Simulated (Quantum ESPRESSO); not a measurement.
Field gradients of HfO2 from the PAW reconstruction of the field gradient on a scalar-relativistic PBE ground state (a modified build of Quantum ESPRESSO, JTH datasets), 22.5 Ha, k-mesh 5×5×7 through Γ:

```
CELL_PARAMETERS angstrom
      4.81353     0.00000     0.00000
      0.00000     4.81353     0.00000
      0.00000     0.00000     3.20542
ATOMIC_POSITIONS crystal
  Hf 0.00000 0.00000 0.00000
  Hf 0.50000 0.50000 0.50000
  O  0.19496 0.80504 0.50000
  O  0.80504 0.19496 0.50000
  O  0.69496 0.69496 0.00000
  O  0.30504 0.30504 0.00000
```
The cell comes from the Materials Project (a computed structure). It is HfO2 in P4₂/mnm; whether this form has been observed was not checked. Stability against distortions was not tested. The run has no spin polarisation.

Vzz is the sum of three terms, each taken along its main axis: the smooth valence density, the ions (nucleus and frozen core) with the augmentation charges of all other spheres, and the all-electron minus smooth density in the atom's own sphere. The split hangs on the datasets.  Cores are frozen. Against all-electron runs on small test molecules, this scheme's |Vzz| missed by −2 to +6 % on O. Hf had no test against all-electron runs. Spin–orbit coupling is left out, a limit on Hf.

```json
[
 {"site": "Hf (atoms 1, 2)", "smooth valence density": "0.103", "ions and other spheres": "-0.097", "own sphere": "?", "Vzz (a.u.)": "?"},
 {"site": "O (atoms 3, 4, 5, 6)", "smooth valence density": "0.278", "ions and other spheres": "-0.326", "own sphere": "?", "Vzz (a.u.)": "?"}
]
```

Problem. Complete the blanks.

Solution. 
- Hf (atoms 1, 2), own sphere: 1.530
- Hf (atoms 1, 2), Vzz (a.u.): 1.536
- O (atoms 3, 4, 5, 6), own sphere: -0.108
- O (atoms 3, 4, 5, 6), Vzz (a.u.): -0.156
